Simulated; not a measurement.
A starting guess for YN:

```yaml
crystal:
  lattice:
    - [1.68455, 0.97258, 2.88310]
    - [-1.68455, 0.97258, 2.88310]
    - [0.00000, -1.94515, 2.88310]
  atoms:
    - { symbol: Y, position: [0.76240, 0.76240, 0.76240] }
    - { symbol: N, position: [0.23760, 0.23760, 0.23760] }
```

Q: What pressure and largest force component does the unnamed program at the r²SCAN level (PAW) find here?

A: 8.3 GPa and 0.72 eV/Å.

Q: Cell and atoms are relaxed under the start's symmetry. What changes?

A: The volume grows by 3.5 % and the energy changes by -61 meV/atom; space group Fm-3m (from R3m). Structure at the end of this first relaxation, on a coarse k-mesh:
```yaml
crystal:
  lattice:
    - [1.73089, 0.99933, 2.82666]
    - [-1.73089, 0.99933, 2.82666]
    - [0.00000, -1.99866, 2.82666]
  atoms:
    - { symbol: Y, position: [0.75001, 0.75001, 0.75001] }
    - { symbol: N, position: [0.24999, 0.24999, 0.24999] }
```

Symmetry was held in the r²SCAN relaxation. No spin polarisation was allowed.

Potentials: the later of the program's two PAW sets.
